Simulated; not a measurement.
With r²SCAN (plane waves, PAW), AlCo₃B in the anti-perovskite structure (Pm-3m) relaxes to a = 3.743 Å. Al has 12 nearest neighbours from 2.65 Å (cuboctahedral); B has 6 nearest neighbours from 1.87 Å (octahedral). Its formation energy from the elements is -0.14 eV/atom, with no fitted shifts.

Electronic character: metallic (no gap). The magnetic state found is ferromagnetic. The net moment is 0.40 μB per atom.

An equation-of-state fit gives a bulk modulus of 186 GPa. Bader charges are Al +1.67, Co -0.41, B -0.44 e.

The start of the workflow was typed in or built on a structure type; neither database checked (COD, Materials Project) lists it. Its standing as an ambient phase is unchecked. Symmetry was held in the r²SCAN relaxation; its stability against distortions is not shown here. Spin order of the final state: ferromagnetic, chosen from 4 collinear starts compared on coarse meshes (ties went to the first, and starts can fall back to one state), not a proven ground state. The volume moved by -15 % from the start of the relaxation. Other orbital occupations within this spin state were not tried. For itinerant 3d metals, meta-GGAs of the SCAN family and hybrids are commonly reported to give too large moments. The references are the lowest solids computed at this level, not always the standard phases.

Potentials: the earlier of the program's two PAW sets.
